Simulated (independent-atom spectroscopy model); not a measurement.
Simulated ion backscattering from a thin film (Rutherford cross sections with L'Ecuyer screening, mean atomic weights, no energy loss or resonances); ideal resolution, and atoms about as light as the ion give no peak. Conditions: 2 MeV ⁷Li ions, scattering angle 150°.

Problem. Which composition gives this spectrum?

```tsv
energy (keV)	relative intensity
1338	8.9
1659	100.0
```

In this model the signal per atom, relative to the largest, is 0.266 for the peak at 1338, 1.00 for the peak at 1659.

A. Ce₃Zn₁₁
B. CeZn
C. Ce₂Zn₁₇
D. Ce₃Zn

Solution. D. Assignments: 1338 Zn, 1659 Ce. Intensity over signal per atom gives Zn 8.9/0.266 ≈ 33, Ce 100.0/1.00 ≈ 100, in the ratio 1 : 3.
